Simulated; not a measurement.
## TiO2: moving Ti off its site

TiO2, I4_1/amd, a = 3.739 Å, c = 9.457 Å. The compound has several low-lying forms, and this is one of them. The program: LDA, PAW, 420 eV, Γ-centred 8×8×6 mesh on 6 atoms, Gaussian smearing 0.05 eV; no spin polarisation.

```yaml
crystal:
  lattice:
    - [2.64397, -2.64398, -0.01946]
    - [2.64397, 2.64398, -0.01946]
    - [-2.60762, 0.00000, 4.74759]
  atoms:
    - { symbol: Ti, position: [0.12508, 0.87492, 0.25000] }
    - { symbol: Ti, position: [0.87492, 0.12508, 0.75000] }
    - { symbol: O, position: [0.33292, 0.08312, 0.66594] }
    - { symbol: O, position: [0.66708, 0.91688, 0.33406] }
    - { symbol: O, position: [0.91688, 0.66708, 0.83406] }
    - { symbol: O, position: [0.08312, 0.33292, 0.16594] }
```

Atom 1 (Ti) moves by x along the unit vector (-0.445, -0.438, -0.781), with its periodic images; all else is held. y is the free energy of the cell over the start, F the force along the path summed over the moved atoms.

```tsv
x (Å)	y (meV)	F (eV/Å)
-0.450	?	?
-0.300	619.0	4.60
-0.150	141.2	1.94
0.000	0.0	0.00
0.150	155.4	-2.25
0.300	766.6	-6.32
0.450	2192.4	-13.18
```

Problem. Fit y = c2 x² + c3 x³ + c4 x⁴ to the energies of the other rows, give the force constant, and predict energy and force of the missing row.

Solution. Least squares on the rows shown. y = 6182.7 x² + 2729.0 x³ + 16867 x⁴. The force constant is 2 c2 = 12.4 eV/Å² (for all images moving together, not for a lone atom). The force −dy/dx at the missing row is 10.05 eV/Å (computed 8.40). At x = -0.450 the fit asked for gives 1695.0 meV. The run gave 1579.3 meV, so the fit is 115.7 meV too high, 5.3 % of the span of the series, against an rms of 1.4 meV on the fitted rows. The row lies outside the fitted range. 

Cost: 7 runs of about 4.2 core-minutes in all, on Intel Xeon Platinum 8175M (Skylake/Cascade Lake) (shared hosts).